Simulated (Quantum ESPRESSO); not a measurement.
Field gradients of SiO₂ from PBE PAW (JTH datasets; density from pw.x of a modified build of Quantum ESPRESSO, gradients reconstructed from it by a script), 22.5 Ha, k-mesh 5×4×5 through Γ:

```
O2Si
1.0
    5.04071     0.00000     0.00000
    0.00000     6.98077     0.00000
    0.00000     0.00000     5.02315
Si O
4 8
Direct
  0.04555   0.62483   0.99961
  0.95445   0.37517   0.49961
  0.45445   0.12483   0.49961
  0.54555   0.87517   0.99961
  0.65637   0.30044   0.44784
  0.34363   0.69956   0.94784
  0.84363   0.80044   0.94784
  0.15637   0.19956   0.44784
  0.51570   0.94825   0.30256
  0.48430   0.05175   0.80256
  0.98430   0.44825   0.80256
  0.01570   0.55175   0.30256
```
The geometry is a computed Materials Project entry, not a measured one. It is SiO2 in Pna2₁; whether this form has been observed was not checked. Stability against distortions was not tested. Forces on the atoms reach 0.12 eV/Å at this level.

Vzz is the sum of three terms, each taken along its main axis: the smooth valence density, the ions (nucleus and frozen core) with the augmentation charges of all other spheres, and the all-electron minus smooth density in the atom's own sphere. The split hangs on the datasets.  Cores are frozen. Against all-electron runs on small test molecules, this scheme's |Vzz| missed by −6 % on Si, −2 to +6 % on O.

```csv
site,smooth valence density,ions and other spheres,own sphere,Vzz (a.u.)
"Si (atoms 1, 2, 3, 4)",-0.019,0.015,(withheld),(withheld)
"O1 (atoms 5, 6, 7, 8)",-0.426,0.666,(withheld),(withheld)
"O2 (atoms 9, 10, 11, 12)",-0.439,0.685,(withheld),(withheld)
```

**Question.** Fill in the missing entries.

**Answer.** 
- Si (atoms 1, 2, 3, 4), own sphere: -0.027
- Si (atoms 1, 2, 3, 4), Vzz (a.u.): -0.031
- O1 (atoms 5, 6, 7, 8), own sphere: 0.678
- O1 (atoms 5, 6, 7, 8), Vzz (a.u.): 0.919
- O2 (atoms 9, 10, 11, 12), own sphere: 0.690
- O2 (atoms 9, 10, 11, 12), Vzz (a.u.): 0.936
